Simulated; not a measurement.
NF3 on the (110) surface of PbS, space group Fm-3m (No. 225) (top face towards +c; held atoms: 1, 2, 3, 4, 5, 6, 7, 8), one molecule per 51.1 Å². Starting structure (upright, lowest atom F over a hollow S-Pb site; the molecule's atoms stand last):

```yaml
crystal:
  lattice:
    - [8.49804, 0.00000, 0.00000]
    - [0.00000, 6.00902, 0.00000]
    - [0.00000, 0.00000, 26.52483]
  atoms:
    - { symbol: Pb, position: [0.25000, 0.50000, 0.30160] }
    - { symbol: Pb, position: [0.75000, 0.50000, 0.30160] }
    - { symbol: S, position: [0.25000, 0.00000, 0.30160] }
    - { symbol: S, position: [0.75000, 0.00000, 0.30160] }
    - { symbol: Pb, position: [0.50000, 0.00000, 0.38170] }
    - { symbol: Pb, position: [0.00000, 0.00000, 0.38170] }
    - { symbol: S, position: [0.50000, 0.50000, 0.38170] }
    - { symbol: S, position: [0.00000, 0.50000, 0.38170] }
    - { symbol: Pb, position: [0.75000, 0.50000, 0.47521] }
    - { symbol: Pb, position: [0.25000, 0.50000, 0.47521] }
    - { symbol: S, position: [0.75000, 0.00000, 0.47641] }
    - { symbol: S, position: [0.25000, 0.00000, 0.47641] }
    - { symbol: Pb, position: [0.00000, 0.00000, 0.54417] }
    - { symbol: Pb, position: [0.50000, 0.00000, 0.54417] }
    - { symbol: S, position: [0.00000, 0.50000, 0.54389] }
    - { symbol: S, position: [0.50000, 0.50000, 0.54389] }
    - { symbol: F, position: [0.94755, 0.57096, 0.64404] }
    - { symbol: N, position: [0.79220, 0.61124, 0.64974] }
    - { symbol: F, position: [0.77591, 0.72651, 0.69314] }
    - { symbol: F, position: [0.75000, 0.75000, 0.61203] }
```

Computed with DFT PBE, scalar-relativistic, plane waves, PAW. Plane waves to 420 eV, a k mesh through Γ of 2×3×1 on the computed 20-atom cell and Gaussian smearing (0.05 eV); no spin polarisation. The cell repeats along c with a dipole correction in the vacuum.

E_ads is per molecule, from the clean relaxed slab and the free relaxed molecule; negative means bound; no zero-point or thermal terms, forces under 0.04 eV/Å, and the free molecule is spin-polarised where open-shell. Heights count from the highest slab atom.

(1) What does it relax to?

Each end is the local minimum that its start leads to. This functional has no dispersion correction, so weak binding is underestimated.

Results:

(1) E_ads = -0.05 eV; the molecule stays whole. Final structure after 22 steps:

```xyz
20
Lattice="8.4980 0.0000 0.0000 0.0000 6.0090 0.0000 0.0000 0.0000 26.5248" Properties=species:S:1:pos:R:3 pbc="T T T"
Pb    2.1245    3.0045    8.0000
Pb    6.3735    3.0045    8.0000
S     2.1245    0.0000    8.0000
S     6.3735    0.0000    8.0000
Pb    4.2490    0.0000   10.1245
Pb    0.0000    0.0000   10.1245
S     4.2490    3.0045   10.1245
S     0.0000    3.0045   10.1245
Pb    6.3735    3.0353   12.5860
Pb    2.1267    3.0363   12.5850
S     6.3741    0.0001   12.6309
S     2.1276   -0.0001   12.6253
Pb    0.0038    0.1495   14.4316
Pb    4.2498    0.1479   14.4348
S     0.0010    2.9323   14.4097
S     4.2497    2.9313   14.4109
F     7.9598    3.8538   18.4544
N     6.6657    3.7605   17.9421
F     5.8934    3.8204   19.1056
F     6.4774    5.0558   17.4147
```

Cost: 7 runs of about 79 core-minutes in all, on Arm Neoverse V2 (shared hosts).